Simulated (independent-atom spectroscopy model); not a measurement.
Simulated: angle-resolved photoelectron peak ratio of a uniform film on a substrate, with effective attenuation lengths from TPP-2M inelastic mean free paths (nominal band gaps) corrected for elastic scattering by the single-scattering albedo, Dirac-Hartree-Slater cross sections, magic-angle geometry in the dipole approximation. Angles are from the surface normal. Film CdTe (5.64 g/cm³) on SrTiO₃ (5.12 g/cm³), photon energy 1486.7 eV, peaks Te 3d5/2 (film) and O 1s (substrate).

Attenuation lengths: 1.55 nm for the film peak in the film, 1.61 nm for the substrate peak in the film and 1.58 nm in the substrate.

Q: The model is R = R∞·[1 − exp(−d/(L_f cos θ))]/exp(−d/(L_s cos θ)), with L_f and L_s the lengths of the film and substrate peaks in the film, and R∞ = 1.675 the ratio of the two bulk signals. How thick is the film?

```csv
emission angle (°),film/substrate ratio
0,2.38
10,2.43
20,2.61
30,2.96
40,3.61
45,4.14
50,4.90
55,6.06
```

A: d = 1.4 nm. At normal emission 1 − exp(−d/L_f) = 0.594 and exp(−d/L_s) = 0.419, which gives R ≈ 2.38.
